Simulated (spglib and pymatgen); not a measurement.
Space group Fm-3m (No. 225); a = b = c = 4.773 Å, α = β = γ = 90.00°

```csv
atom,site,symmetry,x,y,z
Na,4a,m-3m,0.0000,0.0000,0.0000
H,4b,m-3m,0.5000,0.5000,0.5000
```

### Question
Describe the stacking of atomic layers parallel to (001) and the surface mesh of an ideal cut.

### Answer
Surface mesh 3.375 Å × 3.375 Å, angle 90.0°, area 11.39 Å². The stacking repeats (up to a lateral shift) every 2.386 Å. Layers (atoms within 0.1 Å grouped), per mesh:

```
layer  height (Å)  atoms  gap to next (Å)
-----  ----------  -----  ---------------
1            0.00   H Na             2.39
```

Coordinates from mp-23870 of the Materials Project (computed, not measured). (spglib and pymatgen; tolerance 0.01 Å.)
